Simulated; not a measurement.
One crystal and one scan (energy against volume) at two levels, PBE (plane waves to 420 eV, PAW, scalar-relativistic) and r2SCAN (plane waves to 500 eV, PAW, scalar-relativistic), each from its own relaxed cell and on its own mesh. The cell shown is that of PBE.

ZrSi₂ (C49 type, space group Cmcm)

```xyz
6
Lattice="1.8522 -7.3961 0.0000 1.8522 7.3961 0.0000 0.0000 0.0000 3.6789" Properties=species:S:1:pos:R:3 pbc="T T T"
Si     1.8522    -6.6098     2.7592
Si     1.8522     6.6098     0.9197
Si     1.8522     3.7012     2.7592
Si     1.8522    -3.7012     0.9197
Zr     1.8522    -1.5587     2.7592
Zr     1.8522     1.5587     0.9197
```

This relaxed cell (volume V₀) is scaled evenly in all directions, its shape held. The atoms relax within the cell's symmetry.

E stands for the smeared free energy. Relaxed ZrSi2 has the space group of a phase filed in the COD or a table of measured cells, and wasn't matched to it further. ZrSi2 is run without spin polarisation. ZrSi2 was relaxed with its symmetry unable to fall. With the shape held, the modulus is that of even scaling; a crystal free to change shape is softer. Percentages come from the unrounded values.

Results of PBE:

| Property | Result |
|---|---|
| Lattice constant a (Å) | 3.704 |
| Lattice constant b (Å) | 14.79 |
| Lattice constant c (Å) | 3.679 |
| Relaxed volume (Å³/atom) | 16.80 |
| Bulk modulus at fixed cell shape B₀ (third-order Birch-Murnaghan fit) (GPa) | 127.5 |

Q: What does r2SCAN give for the same quantities?

A: 
```tsv
quantity	r2SCAN	PBE − r2SCAN
Lattice constant a (Å)	3.689	+0.015 (+0.4 %)
Lattice constant b (Å)	14.86	-0.07 (-0.4 %)
Lattice constant c (Å)	3.667	+0.012 (+0.3 %)
Relaxed volume (Å³/atom)	16.75	+0.05 (+0.3 %)
Bulk modulus at fixed cell shape B₀ (third-order Birch-Murnaghan fit) (GPa)	132.5	-5.0 (-3.8 %)
```

PBE gives the higher value for: lattice constant a; lattice constant c. PBE gives the lower value for: lattice constant b; bulk modulus at fixed cell shape B₀. They agree on: relaxed volume (within 0.6 %).

(A scan under strain: stresses follow from slopes of the energy per volume, elastic moduli from its curvatures.)
